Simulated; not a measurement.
The relaxed structure here is a generated cell of AgO: the first start was made by a random draw of sites in a space group, and the end was not matched to a known phase here, so it may be hypothetical.

The end point of a relaxation of AgO. All values below come from PBE (plane waves to 420 eV, PAW, scalar-relativistic).

```xyz
4
Lattice="0.0000 3.0102 3.0102 3.0102 0.0000 3.0102 3.0102 3.0102 0.0000" Properties=species:S:1:pos:R:3 pbc="T T T"
Ag     0.0000     0.0000     0.0000
Ag     1.5051     1.5051     1.5051
O      3.0102     3.0102     3.0102
O      4.5153     4.5153     4.5153
```

Task: Find the space group and the Wyckoff positions (tolerance 0.01 Å).

Result: Space group Fd-3m, origin choice 1 (No. 227); a = 6.020 Å, b = 6.020 Å, c = 6.020 Å, α = 90.00°, β = 90.00°, γ = 90.00°

```
atom  site  symmetry       x       y       z
----  ----  --------  ------  ------  ------
Ag      8b      -43m  0.5000  0.5000  0.5000
O       8a      -43m  0.0000  0.0000  0.0000
```

This is the AFLOW prototype AB_cF16_227_a_b (B32, as in NaTl).

Task: Give the shortest distances between elements (the closest pairs, up to four, under 3.6 Å).

Result: Ag–O 2.61 Å; Ag–Ag 2.61 Å; O–O 2.61 Å.

```yaml
volume_per_atom: 13.64 Å³
band_gap: zero (metallic)
Density of states at the Fermi level: about 0.12 states/eV/atom (0.05 eV Fermi–Dirac broadening, 13×13×13 k-mesh)
magnetic_moment: net 0.51 μB/atom, ferromagnetic
```

Spin state reached: ferromagnetic (net 0.51 μB/atom); other spin orders were not run from this start. The d or f electrons are treated with no Hubbard U.

The run could not lose the symmetry of its start, so the end can be a saddle point.

All atoms sit on sites fixed by symmetry, so only the cell could relax.
